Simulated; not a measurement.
Consider the following.

CuV2CO2:
```cif
data_CCuO2V2
_chemical_formula_sum 'O2 V2 C1 Cu1'
_space_group_name_H-M_alt 'P-3m1'
_space_group_IT_number 164
_space_group_name_Hall '-P 3 2"'
_cell_length_a 2.87840
_cell_length_b 2.87840
_cell_length_c 7.74971
_cell_angle_alpha 90.000
_cell_angle_beta 90.000
_cell_angle_gamma 120.000
loop_
_atom_site_label
_atom_site_type_symbol
_atom_site_symmetry_multiplicity
_atom_site_Wyckoff_symbol
_atom_site_fract_x
_atom_site_fract_y
_atom_site_fract_z
_atom_site_occupancy
O1 O 2 d 0.66667 0.33333 0.30096 1
V1 V 2 d 0.33333 0.66667 0.14172 1
C1 C 1 a 0.00000 0.00000 0.00000 1
Cu1 Cu 1 b 0.00000 0.00000 0.50000 1
```

This is the PBE+D3(BJ)-relaxed structure.

Task: All from PBE+D3(BJ) (plane waves, PAW), unless another level is named. Predict the electronic character.

Result: metallic (no gap).

Task: What about the formation energy from the elements (no fitted shifts)?

Result: -1.04 eV/atom.

Task: And the density of states at the Fermi level?

Result: 0.27 states/eV per atom (mean over ±0.08 eV).

The cell is a constructed one: a structure type filled with these elements; neither database checked (COD, Materials Project) lists it. Its standing as an ambient phase is unchecked. Symmetry was held in the PBE+D3(BJ) relaxation. At this level the phase is dynamically unstable (imaginary phonons). The run is not spin-polarised. No Hubbard U is applied. Without spin polarisation and U, an open-shell compound can come out a false metal. The references are the lowest solids computed at this level, not always the standard phases (solids in place of the gases).

Potentials: the later of the program's two PAW sets.
